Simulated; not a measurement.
According to plane-wave PAW r²SCAN, Ti4SnS8 in the trigonal phase (P-3m1; Pearson symbol hP13) relaxes to a = 6.846 Å, c = 7.034 Å. Ti on 1a has 6 nearest neighbours from 2.45 Å (octahedral); S on 2d has 3 nearest neighbours from 2.42 Å (trigonal pyramidal); Ti on 3e has 6 nearest neighbours from 2.42 Å (octahedral). Its formation energy from the elements is -1.38 eV/atom, with no fitted shifts.

Electronic character: metallic (no gap). Gap from r²SCAN with spin–orbit coupling: none (metallic). The magnetic state found is non-magnetic (starting moments vanished).

The bulk modulus is 42.4 GPa. Bader charges are Ti +1.78 to +1.80, S -1.06 to -1.01, Sn +1.20 e.

The start of the workflow was typed in or built on a structure type; neither database checked (COD, Materials Project) lists it. Whether it is the stable phase at ambient conditions was not checked. The r²SCAN relaxation kept the symmetry of its start; its stability against distortions is not shown here. The workflow began spin-polarised and lost its moments. The references are the lowest solids computed at this level, not always the standard phases. Scalar-relativistic: spin–orbit coupling is off unless named, which matters more the heavier the elements.

Potentials: the earlier of the program's two PAW sets. The files were generated under PBE; for other functionals the program regenerates the frozen cores, and for LDA and PBEsol the local potential too.
